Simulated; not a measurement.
## CdS with an S vacancy: gradients before and after relaxing the atoms

Start: a supercell of CdS (zinc blende type, F-43m) built from a structure deposited in the COD, with all atoms left at the host's positions.

Space group F-43m (No. 216); a = 17.4990 Å.

| site | Wyckoff | site symmetry | x | y | z |
| --- | --- | --- | --- | --- | --- |
| Cd1 | 16e | .3m | 0.4167 | 0.0833 | 0.4167 |
| Cd3 | 24g | 2.mm | 0.7500 | 0.0833 | 0.7500 |
| Cd5 | 48h | ..m | 0.7500 | 0.9167 | 0.5833 |
| Cd14 | 4d | -43m | 0.7500 | 0.7500 | 0.7500 |
| Cd18 | 16e | .3m | 0.0833 | 0.5833 | 0.9167 |
| S28 | 48h | ..m | 0.6667 | 0.0000 | 0.6667 |
| S31 | 16e | .3m | 0.8333 | 0.8333 | 0.6667 |
| S35 | 16e | .3m | 0.1667 | 0.6667 | 0.8333 |
| S41 | 24f | 2.mm | 0.0000 | 0.6667 | 0.0000 |

One atom of each set is listed; the run and its k-mesh use a cell of 53 atoms with edges of 12.37, 12.37, 12.37 Å.

All values are calculated (DFT, PBE, plane waves and PAW, scalar-relativistic, 420 eV cutoff, Γ-centred 2×2×2 k-points, Fermi–Dirac smearing 0.01 eV, cell charge +2), not measured.

The largest force at the start is 0.83 eV/Å. Relaxing the ions at fixed cell moves them by 0.532 Å at most (atom 2, Cd) and 0.152 Å rms.

| site | moved (Å) | first shell before | first shell after | V_zz before (10²¹ V/m²) | η before |
| --- | --- | --- | --- | --- | --- |
| Cd1 | 0.532 | 3 S at 2.53 Å | 3 S at 2.45 Å | 20.5 | 0.00 |
| Cd3 | 0.015 | 4 S at 2.53 Å | 4 S at 2.53–2.54 Å | -1.76 | 0.32 |
| Cd5 | 0.061 | 4 S at 2.53 Å | 4 S at 2.49–2.53 Å | -0.88 | 0.89 |
| Cd18 | 0.016 | 4 S at 2.53 Å | 4 S at 2.52 Å | 0.20 | 0.00 |
| S28 | 0.054 | 4 Cd at 2.53 Å | 4 Cd at 2.45–2.54 Å | 4.36 | 0.09 |
| S31 | 0.010 | 4 Cd at 2.53 Å | 4 Cd at 2.51–2.52 Å | -0.53 | 0.00 |
| S35 | 0.013 | 4 Cd at 2.53 Å | 4 Cd at 2.52–2.53 Å | -0.69 | 0.00 |
| S41 | 0.023 | 4 Cd at 2.53 Å | 4 Cd at 2.49–2.52 Å | -0.26 | 0.38 |

Problem. What are V_zz and η after the relaxation?

Solution. 

```
site  V_zz after  η after  change of V_zz
 Cd1        26.8     0.00           +6.31
 Cd3        1.08     0.13               –
 Cd5       -2.44     0.95           -1.56
Cd18       -0.42     0.00           -0.62
 S28        2.47     0.31               –
 S31      -0.092     0.00           +0.44
 S35       -0.65     0.00           +0.04
 S41        0.56     0.52               –
```

The largest change of V_zz along a kept axis is on Cd1, from 20.5 to 26.8. In per cent, |V_zz| changes by +31 on Cd (all sites that start above 2, bar those whose gradient vanishes or changes sign or whose main axis turns by over 40°). V_zz changes sign on Cd18 (same axis). On S28, Cd3, S41 the largest principal value lies along another axis in the second run, so the two V_zz can't be compared directly. Sites without a gradient aren't listed. The electronic state changes along with the positions (a gap opens), so the changes aren't those of geometry alone.

The defect repeats with the cell of 53 atoms, so it feels its images: sites between two images don't show the values beside a lone defect, and zeros or small values of η there can come from the images' arrangement. A uniform background compensates the cell's charge. Without spin–orbit coupling (the program notes it for Cd) the gradients can shift by some per cent, and by up to a factor of two, as the program warns.
Before: The run isn't spin-polarised, and a state with spin may lie lower. The defect cell has no gap above 0.1 eV on its mesh, so the values can hang on the smearing and the k-mesh. The neighbours have not yet relaxed around the defect (largest force 0.83 eV/Å), so a real crystal will differ.

Run times: of two timed runs behind this (inputs of 53 atoms), the shorter needed 77 s of wall time and the longer 4.3 min, on 4 threads of Arm Neoverse V1. Launch command: `dft run input.yaml --threads 4 --pin off --max-ram 8192MiB --backend cpu --events-out ev --progress --plain --runs-dir out`. The machines were shared, so the times are rough. The program was a development build.
